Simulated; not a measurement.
Here is the system:

As2Se3:
```yaml
crystal:
  lattice:
    - [4.51480, 0.00000, 0.00000]
    - [0.00000, 10.99777, 0.00000]
    - [-4.45474, 0.00000, 12.10569]
  atoms:
    - { symbol: As, position: [0.33277, 0.19305, 0.26350] }
    - { symbol: As, position: [0.66723, 0.80695, 0.73650] }
    - { symbol: As, position: [0.66723, 0.69305, 0.23650] }
    - { symbol: As, position: [0.33277, 0.30695, 0.76350] }
    - { symbol: As, position: [0.05683, 0.31763, 0.48229] }
    - { symbol: As, position: [0.94317, 0.68237, 0.51771] }
    - { symbol: As, position: [0.94317, 0.81763, 0.01771] }
    - { symbol: As, position: [0.05683, 0.18237, 0.98229] }
    - { symbol: Se, position: [0.82747, 0.12577, 0.40390] }
    - { symbol: Se, position: [0.17253, 0.87423, 0.59610] }
    - { symbol: Se, position: [0.17253, 0.62577, 0.09610] }
    - { symbol: Se, position: [0.82747, 0.37423, 0.90390] }
    - { symbol: Se, position: [0.26515, 0.38796, 0.34002] }
    - { symbol: Se, position: [0.73485, 0.61204, 0.65998] }
    - { symbol: Se, position: [0.73485, 0.88796, 0.15998] }
    - { symbol: Se, position: [0.26515, 0.11204, 0.84002] }
    - { symbol: Se, position: [0.50690, 0.28529, 0.12036] }
    - { symbol: Se, position: [0.49310, 0.71471, 0.87964] }
    - { symbol: Se, position: [0.49310, 0.78529, 0.37964] }
    - { symbol: Se, position: [0.50690, 0.21471, 0.62036] }
```

This is the PBE-relaxed structure. Tensor components refer to the Cartesian frame of this cell.

### Question
All from PBE in a plane-wave PAW code, unless another level is named. Give the smallest direct gap on the standard path.

### Answer
1.67 eV.

### Question
Predict the conduction-band minimum.

### Answer
off the standard path, at k = (-0.042, 0.141, 0.208) in fractions of the reciprocal vectors.

### Question
Give the valence-band maximum.

### Answer
off the standard path, at k = (0.385, 0.000, 0.010) in fractions of the reciprocal vectors.

Space group P2_1/c. The first step of the workflow began from a Materials Project structure, measured or hypothetical; the Crystallography Open Database files this formula in space group No. 14, but the cells were not matched. Its standing as an ambient phase is unchecked. The cell was relaxed with PBE under the symmetry of its start; whether a distortion lowers the energy is not shown. The volume lies over 15 % above that of the usual cell of this phase: another minimum, or an error of the functional. A crystal of weakly bound layers computed without a dispersion correction: the cell and the soft elastic constants depend strongly on that. Spin–orbit coupling is left out wherever it is not named.

Potentials: the later of the program's two PAW sets.
